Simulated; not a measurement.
An input:

Input:
```yaml
crystal:
  lattice:
    - [0.0, 2.1269803845, 2.1269803845]
    - [2.1269803845, 0.0, 2.1269803845]
    - [2.1269803845, 2.1269803845, 0.0]
  atoms:
    - { symbol: Mg, position: [0.5, 0.5, 0.5] }
    - { symbol: O, position: [0.0, 0.0, 0.0] }
kpoints:
  mp_grid: { grid: [11, 11, 11] }
  band_path:
    path:
      - [[0.0, 0.0, 0.0], [0.5, 0.0, 0.5], [0.625, 0.25, 0.625]]  # Γ-X-U
      - [[0.375, 0.375, 0.75], [0.0, 0.0, 0.0], [0.5, 0.5, 0.5], [0.5, 0.25, 0.75], [0.5, 0.0, 0.5]]  # K-Γ-L-W-X
      - [VBM, CBM]
    npoints: 18
basis: { xc_grid: 2 }
hamiltonian:
  xc: pbe
  pseudopotentials: { kind: paw }
scf:
  n_extra_bands: 8
  convergence: { dr2_threshold: 0.0000000001 }
  occupations: { method: fixed }
checkpoint: { write: static.run }
output:
  forces: true
  stress: true
  eigenvalues: true
  cutoff_correction: 700 eV
  dos:
    e_range: [-15.0, 12.0]
    de: 0.05
    nscf_kmesh: { grid: [17, 17, 17] }
    projected: { site_lists: { cell: [Mg, O] } }
```

Q: How many symmetry operations and irreducible k-points will the run report?

A: 48 operations, 56 of 1331 k-points.

Q: With a cutoff of 420 eV, how many plane waves at Γ?

A: 339.

It took roughly 5 core-seconds on shared server cores.

Space group Fm-3m (rock salt).

Potentials: the later of the program's two PAW sets.

The program is a plane-wave DFT code.
